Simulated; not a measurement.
CeB$_{6}$:
```
CeB6
1.0
    4.09040     0.00000     0.00000
    0.00000     4.09040     0.00000
    0.00000     0.00000     4.09040
Ce B
1 6
Direct
  0.50000   0.50000   0.50000
  0.00000   0.00000   0.69842
  0.00000   0.00000   0.30158
  0.69842   0.00000   0.00000
  0.30158   0.00000   0.00000
  0.00000   0.69842   0.00000
  0.00000   0.30158   0.00000
```
The run started spin-polarised and ended ferromagnetic, with a final moment of -0.66 μB per cell (↓ is the majority spin).

Relaxed with PBEsol. Special points in fractions of this cell's reciprocal vectors: Γ (0.000, 0.000, 0.000); X (0.000, 0.500, 0.000); M (0.500, 0.500, 0.000); R (0.500, 0.500, 0.500).

Task: List the band energies nearest the Fermi level at these points for plane-wave PAW PBEsol.

Result: In eV from the Fermi level; about four levels below and three above (degenerate sets whole), none deeper than 8.9 eV; points with the same levels are listed once.

```json
[
 {"k": "Γ ↑", "below": "-1.73 -1.73 -1.73 -0.27 -0.27 -0.27", "above": "0.54 0.80 0.80 0.80"},
 {"k": "X ↑", "below": "-3.44 -3.44 -3.12 -2.47 -1.43", "above": "0.43 0.66 0.66"},
 {"k": "M ↑", "below": "-4.45 -4.45 -2.82 -2.82", "above": "0.27 0.27 0.66"},
 {"k": "R ↑", "below": "-4.78 -4.78 -4.78 -2.28 -2.28 -2.28", "above": "0.38 0.55 0.55 0.55"},
 {"k": "Γ ↓", "below": "-1.75 -1.75 -1.75 -0.49 -0.49 -0.49", "above": "0.23 0.37 0.37 0.37"},
 {"k": "X ↓", "below": "-3.47 -3.47 -3.12 -2.58 -1.49", "above": "0.02 0.30 0.30"},
 {"k": "M ↓", "below": "-2.83 -2.83 -0.08 -0.08", "above": "0.32 0.33 0.40 0.40"},
 {"k": "R ↓", "below": "-4.82 -4.82 -4.82 -2.28 -2.28 -2.28", "above": "0.08 0.19 0.19 0.19"}
]
```

Space group Pm-3m. The workflow started from a Materials Project entry (that database holds measured and hypothetical structures alike); the Crystallography Open Database files this formula in space group No. 221, but the cells were not matched. Its standing as an ambient phase is unchecked. The PBEsol relaxation kept the symmetry of its start; its stability against distortions is not shown here. The final state is ferromagnetic, chosen from 4 collinear starts compared on coarse meshes (ties went to the first, and starts can fall back to one state), not a proven ground state. Caveat: open 4f shells can settle in a state that is not the lowest. No Hubbard U is applied. Scalar-relativistic: spin–orbit coupling is off unless named, which matters more the heavier the elements.

Potentials: the later of the program's two PAW sets.
